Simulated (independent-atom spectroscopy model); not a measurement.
X-ray reflectivity of MgF₂ / W / MoS₂ / InSb / SiO₂

Simulated: specular X-ray reflectivity by Parratt recursion with Névot-Croce roughness and Henke factors; no beam divergence or background; θ is the grazing angle of incidence, not 2θ. Photon energy 8047.8 eV; layers from the top.

```csv
layer,density (g/cm³),thickness (nm),roughness of its top (nm)
MgF₂,2.91,2.81,0.54
W,18.41,17.2,0.15
MoS₂,4.65,6.94,0.3
InSb,5.2,22.2,0.22
SiO₂,2.2,substrate,0.59
```

(θ (°), log₁₀ R): (0.070, -0.01), (0.090, -0.01), (0.110, -0.01), (0.130, -0.01), (0.150, -0.01), (0.170, -0.02), (0.190, -0.02), (0.210, -0.02), (0.230, -0.02), (0.250, -0.03), (0.270, -0.03), (0.290, -0.03), (0.310, -0.04), (0.330, -0.04), (0.350, -0.05), (0.370, -0.06), (0.390, -0.06), (0.410, -0.07), (0.430, -0.09), (0.450, -0.10), (0.470, -0.12), (0.490, -0.15), (0.510, -0.20), (0.530, -0.28), (0.550, -0.43), (0.570, -0.73), (0.590, -1.12), (0.610, -1.16), (0.630, -1.04), (0.650, -1.00), (0.670, -1.08), (0.690, -1.31), (0.710, -1.73), (0.730, -2.21), (0.750, -2.29), (0.770, -2.06), (0.790, -1.79), (0.810, -1.62), (0.830, -1.60), (0.850, -1.70), (0.870, -1.89), (0.890, -2.09), (0.910, -2.36), (0.930, -2.89), (0.950, -3.44), (0.970, -2.64), (0.990, -2.29), (1.010, -2.16), (1.030, -2.13), (1.050, -2.10)

The reflectivity stays below one half from 0.55° on. Away from its ends the grid shows 3 minima deeper than 0.02 in log₁₀ R, and log₁₀ R is -2.1 at 1.05°.
